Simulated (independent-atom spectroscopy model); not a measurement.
**X-ray reflectivity of Rh / LiF / Si**

Calculated: specular X-ray reflectivity by Parratt recursion with Névot-Croce roughness and Henke factors; no beam divergence or background; θ is the grazing angle of incidence, not 2θ. Photon energy 8047.8 eV; layers from the top.

```
layer  density (g/cm³)  thickness (nm)  roughness of its top (nm)
   Rh            11.93            4.78                          1
  LiF             2.46            14.3                       0.92
   Si             2.33       substrate                       0.78
```

(θ (°), log₁₀ R): (0.100, -0.02), (0.150, -0.03), (0.200, -0.04), (0.250, -0.12), (0.300, -0.19), (0.350, -0.27), (0.400, -0.38), (0.450, -0.51), (0.500, -0.66), (0.550, -0.83), (0.600, -1.03), (0.650, -1.25), (0.700, -1.49), (0.750, -1.76), (0.800, -2.07), (0.850, -2.43), (0.900, -2.86), (0.950, -3.40), (1.000, -4.21), (1.050, -5.15), (1.100, -4.26), (1.150, -3.94), (1.200, -3.83), (1.250, -3.83), (1.300, -3.88), (1.350, -3.96), (1.400, -4.08), (1.450, -4.23), (1.500, -4.43), (1.550, -4.65), (1.600, -4.90), (1.650, -5.17), (1.700, -5.50), (1.750, -5.89), (1.800, -6.39), (1.850, -7.03), (1.900, -7.67), (1.950, -7.52), (2.000, -7.24), (2.050, -7.12), (2.100, -7.13), (2.150, -7.21), (2.200, -7.33), (2.250, -7.47), (2.300, -7.63), (2.350, -7.82), (2.400, -8.07), (2.450, -8.35), (2.500, -8.65), (2.550, -8.94)

The reflectivity stays below one half from 0.4° on. Away from its ends the grid shows 2 minima deeper than 0.02 in log₁₀ R, and log₁₀ R is -8.9 at 2.55°.
